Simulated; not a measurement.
Input:

MoS2 (3R-MoS2 type, space group R3m)

```
MoS2
1.0
    1.55780     0.89940     5.78545
   -1.55780     0.89940     5.78545
    0.00000    -1.79879     5.78545
Mo S
1 2
Direct
  0.00004   0.00004   0.00004
  0.75647   0.75647   0.75647
  0.57679   0.57679   0.57679
```

Scan: atom 3 (S, nearest neighbour Mo at 2.381 Å; its periodic images, 3.1 Å or more away, move with it) is displaced towards the nearest neighbour, direction (-0.654, -0.378, 0.655) in Cartesian axes, by s. The other atoms stay.

These are PBEsol-D3(BJ) (plane waves to 420 eV, PAW, scalar-relativistic) values and carry that method's errors. k mesh 10×10×10 (Γ-centred), Fermi-Dirac smearing 0.05 eV. The energy includes the smearing's −TS. Left out: 1 of 11 points, with atoms too close for the PAW data. As the smearing reaches across the gap at some points, energies and forces of such displacements shift with the k mesh and the smearing. MoS2 is run without spin polarisation. MoS2 was relaxed with its symmetry unable to fall. This is one of several known forms of MoS2; the measured ambient cells at hand have space group No. 194. The zero of ΔE is the undisplaced structure.

The scan covers s from -0.480 to 0.384 Å in 10 points.

Q: Is this a single well or a double well?

A: A single well with its minimum at or next to zero displacement.

Q: Is the energy the same for displacements of ±0.384 Å, and if not, which side lies higher?

A: Not even: the positive side lies higher at ±0.384 Å. With its periodic images moving along, the atom's site symmetry in this cell is 3m.

Q: What force acts on the atom along the line at s = -0.480 Å?

A: 3.13 eV/Å.

Q: What is the energy change at s = 0.384 Å?

A: 1591 meV/cell.

Q: What is the force constant k = d²E/ds² of this move at s = 0?

A: 13.8 eV/Å².

(A displaced cell: forces are minus the slopes of the energy, force constants its curvatures, and phonons follow from these.)
